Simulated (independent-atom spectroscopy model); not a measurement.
Calculated core-loss signals from Born partial cross sections, each subshell integrated from its own tabulated edge; fine structure, white lines and giant resonances are missing. Listed are K, p, d and f edges from 35 to 3200 eV; where a pair is split by more than 0.35 of the window only the lower edge is given, and overlap of windows is ignored. Conditions: 300 keV beam, collection semi-angle 10 mrad, window 100 eV.

Question: Which composition gives this spectrum?

| edge (eV) | relative intensity |
| --- | --- |
| 49 | 100.0 |
| 346 | 0.44 |
| 1303 | 0.10 |

In this model the signal per atom, relative to the largest, is 1.00 for the peak at 49, 0.0656 for the peak at 346.

A. CaMg
B. Ca₂Mg
C. CaMg₁₅
D. CaMg₂

Answer: C. Assignments: 49 Mg L2,3, 346 Ca L2,3, 1303 Mg K. Intensity over signal per atom gives Mg 100.0/1.00 ≈ 100, Ca 0.44/0.0656 ≈ 6.7, in the ratio 15 : 1.
